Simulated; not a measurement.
Input:

Input:
```yaml
crystal:
  lattice:
    - [3.7995678723, 0.0, 0.0]
    - [-1.8997839362, 3.2905223008, 0.0]
    - [0.0, 0.0, 6.2638157396]
  atoms:
    - { symbol: Ga, position: [0.6666666667, 0.3333333333, 0.5000859271] }
    - { symbol: Ga, position: [0.3333333333, 0.6666666667, 0.0000859271] }
    - { symbol: P, position: [0.6666666667, 0.3333333333, 0.8739140729] }
    - { symbol: P, position: [0.3333333333, 0.6666666667, 0.3739140729] }
kpoints:
  mp_grid: { grid: [8, 8, 5] }
basis: { xc_grid: 2 }
hamiltonian:
  xc: lda
  pseudopotentials: { kind: paw }
scf:
  occupations: { method: gaussian, width: 0.01 }
relax:
  f_tol: 0.002
  max_steps: 60
  cell: { stress_tol: 0.015 }
output: { eigenvalues: true }
```

Output (shortened):

```
Pseudopotential: Ga, paw, valence charge 13
Pseudopotential: P, paw, valence charge 5
Functional definition: SPW92
Crystal: 4 atoms, lattice volume = 78.314 Å³
Basis set: ecut = 420 eV, 1521 PW (Γ), exchange–correlation on 54×54×90 points (8 copies of the dense FFT grid, shifted against one another)
Bands: 22, of which v1, the nominal top of the filled ones, is band 18 counted from 1 (17 counted from 0)
Symmetry: 12 space group operations
Space group: P63mc (ITA 186), of the structure as read, at distance tolerance 4.3e-5 Å
k-points: 30 of 320 (time reversal used)
SCF iter   1: F=—  HF=-8867.510272 eV  |F-HF|=—  |Δ(HF+E_count)|=         —  Δρ=6.48e-3  dr2=3.08e-2  ethr=1.77e-3  ⟨swp⟩=6.9  Hψ=3437  notcnv=0
preconditioner: auto → Resta (q_TF=auto, 2.397 Å⁻¹)
SCF iter   2: F=—  HF=-8867.499900 eV  |F-HF|=—  |Δ(HF+E_count)|=   1.04e-2  Δρ=3.21e-3  dr2=6.21e-3  ethr=8.55e-5  ⟨swp⟩=2.3  Hψ=1173  notcnv=0
SCF iter   3: F=—  HF=-8867.498230 eV  |F-HF|=—  |Δ(HF+E_count)|=   1.67e-3  Δρ=5.04e-4  dr2=1.83e-4  ethr=1.73e-5  ⟨swp⟩=3.4  Hψ=1202  notcnv=0
SCF iter   4: F=—  HF=-8867.498255 eV  |F-HF|=—  |Δ(HF+E_count)|=   2.55e-5  Δρ=3.08e-4  dr2=5.17e-5  ethr=5.07e-7  ⟨swp⟩=2.0  Hψ=1317  notcnv=0
SCF iter   5: F=—  HF=-8867.498201 eV  |F-HF|=—  |Δ(HF+E_count)|=   5.40e-5  Δρ=6.92e-5  dr2=4.79e-6  ethr=1.44e-7  ⟨swp⟩=2.0  Hψ=1200  notcnv=0
SCF iter   6: F=—  HF=-8867.498202 eV  |F-HF|=—  |Δ(HF+E_count)|=   9.94e-7  Δρ=1.80e-5  dr2=2.10e-7  ethr=1.33e-8  ⟨swp⟩=2.2  Hψ=828  notcnv=0
SCF iter   7: F=-8867.498202 eV  HF=-8867.498202 eV  |F-HF|=1.40e-10  |Δ(HF+E_count)|=   5.16e-8  Δρ=2.48e-6  dr2=5.62e-9  ethr=2.78e-10  ⟨swp⟩=6.0  Hψ=2986  notcnv=0
SCF 1 converged in 7 iterations: F = -8867.498202 eV  dr2 = 5.62e-9
relax step   1: F+E_penalty+E_count = -8867.49820212 eV  Δ(F+E_penalty+E_count) = +0.000e0 eV  max|allowed force component| = 3.095e-4 eV/Å  Δτ_max = 0.0000 Å  P = -0.008 GPa  Ω = 78.314 Å³  (7 SCF iters, dr2 threshold 1.00e-7 eV, accepted)
Crystal: 4 atoms, lattice volume = 78.308 Å³
iter 1 solved again at ethr=2.97e-9 eV; its pass at ethr=3.10e-3 eV (dr2=1.07e-6 eV) is discarded
SCF iter   1: F=—  HF=-8867.498210 eV  |F-HF|=—  |Δ(HF+E_count)|=         —  Δρ=5.18e-5  dr2=1.72e-6  ethr=2.97e-9  ⟨swp⟩=3.0  Hψ=3950  notcnv=0
preconditioner: auto → Resta (q_TF=auto, 2.397 Å⁻¹)
SCF iter   2: F=—  HF=-8867.498210 eV  |F-HF|=—  |Δ(HF+E_count)|=   4.92e-7  Δρ=2.80e-5  dr2=5.09e-7  ethr=2.97e-9  ⟨swp⟩=2.0  Hψ=827  notcnv=0
SCF iter   3: F=—  HF=-8867.498210 eV  |F-HF|=—  |Δ(HF+E_count)|=   1.99e-7  Δρ=2.71e-6  dr2=6.13e-9  ethr=1.41e-9  ⟨swp⟩=2.0  Hψ=896  notcnv=0
SCF iter   4: F=-8867.498210 eV  HF=-8867.498210 eV  |F-HF|=4.34e-9  |Δ(HF+E_count)|=   2.10e-9  Δρ=1.78e-6  dr2=1.99e-9  ethr=1.55e-11  ⟨swp⟩=6.1  Hψ=2990  notcnv=0
SCF 2 converged in 4 iterations: F = -8867.498210 eV  dr2 = 1.99e-9
relax step   2: F+E_penalty+E_count = -8867.49820956 eV  Δ(F+E_penalty+E_count) = -7.446e-6 eV  max|allowed force component| = 2.258e-3 eV/Å  Δτ_max = 0.0004 Å  P = -0.003 GPa  Ω = 78.308 Å³  energy of the carried Pulay correction = +1.736e-6 eV  (4 SCF …
Crystal: 4 atoms, lattice volume = 78.307 Å³
iter 1 solved again at ethr=2.21e-10 eV; its pass at ethr=3.10e-3 eV (dr2=7.97e-8 eV) is discarded
SCF iter   1: F=—  HF=-8867.498211 eV  |F-HF|=—  |Δ(HF+E_count)|=         —  Δρ=1.57e-5  dr2=1.13e-7  ethr=2.21e-10  ⟨swp⟩=3.0  Hψ=3945  notcnv=0
preconditioner: auto → Resta (q_TF=auto, 2.397 Å⁻¹)
SCF iter   2: F=—  HF=-8867.498211 eV  |F-HF|=—  |Δ(HF+E_count)|=   2.92e-8  Δρ=8.43e-6  dr2=3.48e-8  ethr=2.21e-10  ⟨swp⟩=2.4  Hψ=1169  notcnv=0
SCF iter   3: F=—  HF=-8867.498211 eV  |F-HF|=—  |Δ(HF+E_count)|=   9.48e-9  Δρ=1.99e-6  dr2=2.13e-9  ethr=9.67e-11  ⟨swp⟩=2.1  Hψ=1172  notcnv=0
SCF iter   4: F=-8867.498211 eV  HF=-8867.498211 eV  |F-HF|=4.37e-11  |Δ(HF+E_count)|=   2.40e-9  Δρ=4.62e-7  dr2=1.65e-10  ethr=1.00e-12  ⟨swp⟩=6.3  Hψ=3231  notcnv=0
SCF 3 converged in 4 iterations: F = -8867.498211 eV  dr2 = 1.65e-10
relax step   3: F+E_penalty+E_count = -8867.49821101 eV  Δ(F+E_penalty+E_count) = -1.448e-6 eV  max|allowed force component| = 8.809e-4 eV/Å  Δτ_max = 0.0001 Å  P = -0.001 GPa  Ω = 78.307 Å³  energy of the carried Pulay correction = +2.067e-6 eV  (4 SCF …
Crystal: 4 atoms, lattice volume = 78.307 Å³
iter 1 solved again at ethr=7.08e-7 eV; its pass at ethr=3.10e-3 eV (dr2=2.55e-4 eV) is discarded
SCF iter   1: F=—  HF=-8867.498207 eV  |F-HF|=—  |Δ(HF+E_count)|=         —  Δρ=1.37e-6  dr2=7.37e-10  ethr=7.08e-7  ⟨swp⟩=3.4  Hψ=5185  notcnv=0
preconditioner: auto → Resta (q_TF=auto, 2.397 Å⁻¹)
SCF iter   2: F=—  HF=-8867.498207 eV  |F-HF|=—  |Δ(HF+E_count)|=   2.35e-7  Δρ=7.84e-7  dr2=3.43e-10  ethr=2.05e-12  ⟨swp⟩=4.6  Hψ=2005  notcnv=0
SCF iter   3: F=—  HF=-8867.498207 eV  |F-HF|=—  |Δ(HF+E_count)|=  2.04e-10  Δρ=4.90e-7  dr2=1.12e-10  ethr=1.00e-12  ⟨swp⟩=2.0  Hψ=1072  notcnv=0
SCF iter   4: F=—  HF=-8867.498207 eV  |F-HF|=—  |Δ(HF+E_count)|=  1.82e-11  Δρ=1.26e-7  dr2=1.24e-11  ethr=1.00e-12  ⟨swp⟩=2.7  Hψ=1219  notcnv=0
SCF iter   5: F=—  HF=-8867.498207 eV  |F-HF|=—  |Δ(HF+E_count)|=  3.64e-12  Δρ=9.26e-8  dr2=4.65e-12  ethr=1.00e-12  ⟨swp⟩=6.7  Hψ=3133  notcnv=0
SCF iter   6: F=-8867.498207 eV  HF=-8867.498207 eV  |F-HF|=1.82e-12  |Δ(HF+E_count)|=  1.82e-12  Δρ=4.29e-8  dr2=9.57e-13  ethr=1.00e-12  ⟨swp⟩=5.0  Hψ=2574  notcnv=0
SCF 4 converged in 6 iterations: F = -8867.498207 eV  dr2 = 9.57e-13
relax step   4: F+E_penalty+E_count = -8867.49820685 eV  Δ(F+E_penalty+E_count) = +4.159e-6 eV  max|allowed force component| = 8.699e-4 eV/Å  Δτ_max = 0.0000 Å  P = -0.001 GPa  Ω = 78.307 Å³  stress off target by 3.49e-3 GPa  SCF on the basis re-selected at …
basis re-selected at this cell: Δ(F+E_penalty+E_count) = +4.159e-6 eV, ΔP = +0.000 GPa vs the last step
the relaxation is at rest under the 12 symmetry operations that the run kept from its start: a minimum is not shown …
SCF converged after 6 iterations
Stability not checked: this state was not tested for a lower state beside it, because too few of the mixer's solves of this state at the end of the SCF gave a …
Free energy (F): -8867.498207 eV
Harris-Foulkes:  -8867.498207 eV  (|F-HF|=1.82e-12)
Internal energy: -8867.498207 eV  (E = F + TS)
E sigma→0 (E₀):  -8867.498207 eV
Fermi energy:    8.019279 eV
--- Per-component energies (eV) ---
  E_band       = -116.643641
  E_kinetic    = 375.455916
  E_local      = -4371.988052  (includes V_loc(G=0)·N_el)
  E_nonlocal   = 924.164274
  E_hartree    = 2020.241657
  E_xc         = -261.322610
  E_vxc        = -240.703348  (∫ρ·V_xc dr)
  E_paw        = -4905.667961  (= ΣΔE_a)
  E_vpaw       = -844.055560  (= ΣTr[D̂ρ^β])
  E_aug_tail   = -0.000250  (compensation charges beyond the density's cutoff)
  E_ewald      = -2652.072845
  E_core_change = 3.691663  (= ΣΔE_core)
  E_smearing   =  0.000000  (= −TS)
  E_closure    =  0.000000  (closes the sum)
  Σ components = -8867.498207   (vs F -8867.498207, Δ=0.00e0)
  [band-id]    e_kinetic+e_local+e_nonlocal+2·e_hartree+e_vxc+e_vpaw+e_augmentation_tail = -116.643705   (vs E_band -116.643641, Δ=-6.37e-5)
--- Forces (eV/Å), atoms counted from 1 ---
  atom   1  Ga     0.00000000     0.00000000    -0.00086988
  atom   2  Ga     0.00000000     0.00000000    -0.00086988
  atom   3  P      0.00000000     0.00000000     0.00086987
  atom   4  P      0.00000000     0.00000000     0.00086987
  max |Σ_I F_I| component: 1.25e-8 eV/Å
--- Stress (GPa, compression-positive) ---
       -0.003494       0.000000       0.000000
        0.000000      -0.003494       0.000000
        0.000000       0.000000       0.002676
  P = ⅓ Tr σ = -0.0014 GPa (-0.014 kbar)
--- Band table (eV; the first three rows and the last of 30) ---
  k-point 0: bands = ["-7.5694", "-7.4810", "-7.4755", "-7.4755", "-7.4598", "-7.4598", "-7.3830", "-7.3830", "-7.3605", "-7.3605", "-5.5183", "-3.3430", "0.3383", "6.0638", "6.0638", "7.1728", "7.3759", "7.3759", "8.6626", "9.2677", "10.8970", "10.8970"]
  k-point 1: bands = ["-7.5615", "-7.4903", "-7.4744", "-7.4744", "-7.4617", "-7.4617", "-7.3805", "-7.3805", "-7.3623", "-7.3623", "-5.3842", "-3.7087", "0.9490", "5.9559", "6.1629", "6.1629", "7.2119", "7.2119", "8.7940", "10.0567", "11.0410", "11.0410"]
  k-point 2: bands = ["-7.5405", "-7.5134", "-7.4711", "-7.4711", "-7.4662", "-7.4662", "-7.3743", "-7.3743", "-7.3673", "-7.3673", "-4.9940", "-4.3917", "2.3534", "4.1066", "6.4413", "6.4413", "6.8349", "6.8349", "9.1800", "9.7629", "11.4310", "11.4310"]
  k-point 29: bands = ["-7.5826", "-7.5789", "-7.4439", "-7.4361", "-7.4339", "-7.4307", "-7.3825", "-7.3776", "-7.3715", "-7.3678", "-2.7130", "-2.5368", "0.3958", "0.5949", "3.1095", "3.6610", "5.1633", "5.5092", "9.7271", "10.1384", "11.4011", "12.4178"]
--- Relaxed structure (3 steps of the walk, 3 accepted, 1 SCFs on fresh bases) ---
  F+E_penalty+E_count = -8867.49820685 eV   max|allowed force component| = 8.699e-4 eV/Å   (the final SCF, on the basis selected at the relaxed cell)
  cell:  # Å, volume = 78.3072 Å³
    - [3.798826407275187, 2.8861926644640535e-11, -3.2487121354316513e-46]
    - [-1.8994132036625886, 3.2898801732530516, 0.0]
    - [0.0, 0.0, 6.265737731297269]
  atoms:
    - { symbol: Ga, position: [0.6666666666666667, 0.33333333333333326, 0.5001254049368506] }
    - { symbol: Ga, position: [0.3333333333333333, 0.6666666666666666, 0.0001254049368505305] }
    - { symbol: P, position: [0.6666666666666667, 0.33333333333333326, 0.8738745950631497] }
    - { symbol: P, position: [0.3333333333333333, 0.6666666666666666, 0.37387459506314963] }
```

Cost: very roughly 11 core-seconds on shared cores.

Space group P6_3mc (wurtzite). The first step of the workflow began from a Materials Project structure, measured or hypothetical; the Crystallography Open Database copy checked does not list it. It is not the phase usual at ambient conditions (space group No. 216). The cell was relaxed with LDA under the symmetry of its start; whether a distortion lowers the energy is not shown. Spin–orbit coupling is left out wherever it is not named.

Potentials: the later of the program's two PAW sets.

The program is a plane-wave DFT code.
